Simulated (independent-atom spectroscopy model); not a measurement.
## X-ray reflectivity of GaAs / BN / BaTiO₃ / TiSi₂ / SiC

Simulated: specular X-ray reflectivity by Parratt recursion with Névot-Croce roughness and Henke factors; no beam divergence or background; θ is the grazing angle of incidence, not 2θ. Photon energy 8047.8 eV; layers from the top.

```
 layer  density (g/cm³)  thickness (nm)  roughness of its top (nm)
  GaAs             5.12             2.6                        0.8
    BN             2.03            9.07                       0.26
BaTiO₃             5.23            6.79                       0.75
 TiSi₂             3.97               7                       0.85
   SiC             3.21       substrate                       0.38
```

(θ (°), log₁₀ R): (0.090, -0.01), (0.130, -0.01), (0.170, -0.02), (0.210, -0.04), (0.250, -0.11), (0.290, -0.89), (0.330, -0.99), (0.370, -0.92), (0.410, -1.08), (0.450, -1.29), (0.490, -1.55), (0.530, -2.04), (0.570, -2.97), (0.610, -2.54), (0.650, -2.25), (0.690, -2.29), (0.730, -2.40), (0.770, -2.41), (0.810, -2.41), (0.850, -2.53), (0.890, -2.82), (0.930, -3.19), (0.970, -3.43), (1.010, -3.53), (1.050, -3.60), (1.090, -3.49), (1.130, -3.34), (1.170, -3.34), (1.210, -3.50), (1.250, -3.82), (1.290, -4.13), (1.330, -4.21), (1.370, -4.33), (1.410, -4.71), (1.450, -5.50), (1.490, -5.26), (1.530, -4.88), (1.570, -4.84), (1.610, -4.99), (1.650, -5.12), (1.690, -4.99), (1.730, -4.85), (1.770, -4.85), (1.810, -5.04), (1.850, -5.42), (1.890, -5.54), (1.930, -5.29), (1.970, -5.24), (2.010, -5.43), (2.050, -5.60)

The reflectivity stays below one half from 0.29° on. Away from its ends the grid shows 6 minima deeper than 0.02 in log₁₀ R, and log₁₀ R is -5.6 at 2.05°.
